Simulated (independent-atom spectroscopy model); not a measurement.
Calculated thin-foil intensities (RBEB ionisation, xraylib yields and rates) for an ideal detector. Only a fixed set of main lines is modelled (Kα, Kβ; from Sc Lℓ, Lη, Lα, Lβ1-4,6,15, Lγ1-3; from Gd Mα and Mβ, which are rough), and Siegbahn partners within 80 eV are merged at their weighted mean. Lines under 0.5 % are left out. Conditions: 200 keV beam, spectrum up to 20 keV.

Question: Which composition gives this spectrum?

| energy (keV) | relative intensity |
| --- | --- |
| 1.037 | 4.9 |
| 1.068 | 1.9 |
| 1.188 | 100.0 |
| 1.219 | 42.3 |
| 1.291 | 22.0 |
| 1.291 | 5.5 |
| 1.328 | 8.4 |
| 2.050 | 26.0 |
| 2.127 | 12.1 |
| 5.743 | 1.4 |
| 6.491 | 32.0 |
| 7.204 | 2.7 |
| 7.248 | 14.1 |
| 7.370 | 3.8 |
| 7.636 | 5.4 |
| 8.266 | 0.83 |
| 8.426 | 2.5 |
| 8.737 | 1.6 |
| 9.362 | 1.7 |
| 9.443 | 15.1 |
| 9.876 | 84.0 |
| 10.854 | 0.79 |
| 10.980 | 12.0 |
| 11.071 | 6.1 |
| 11.235 | 0.93 |
| 11.248 | 3.1 |
| 12.942 | 1.2 |

In this model the signal per atom, relative to the largest, is 0.640 for the peak at 1.188, 0.615 for the peak at 6.491, 1.00 for the peak at 2.050.

A. DyGe₂Pt
B. Dy₂Ge₆Pt
C. DyGe₂Pt₂
D. DyGePt

Answer: B. Assignments: 1.037 Ge Lℓ, 1.068 Ge Lη, 1.188 Ge Lα1,2, 1.219 Ge Lβ1, 1.291 Dy Mα1,2, 1.291 Ge Lβ3,4, 1.328 Dy Mβ, 2.050 Pt Mα1,2, 2.127 Pt Mβ, 5.743 Dy Lℓ, 6.491 Dy Lα1,2, 7.204 Dy Lβ4, 7.248 Dy Lβ1, 7.370 Dy Lβ3, 7.636 Dy Lβ2,15, 8.266 Pt Lℓ, 8.426 Dy Lγ1, 8.737 Dy Lγ2,3, 9.362 Pt Lα2, 9.443 Pt Lα1, 9.876 Ge Kα1,2, 10.854 Pt Lβ4, 10.980 Ge Kβ1,3, 11.071 Pt Lβ1, 11.235 Pt Lβ3, 11.248 Pt Lβ2,15, 12.942 Pt Lγ1. Intensity over signal per atom gives Ge 100.0/0.640 ≈ 160, Dy 32.0/0.615 ≈ 52, Pt 26.0/1.00 ≈ 26, in the ratio 6 : 2 : 1.
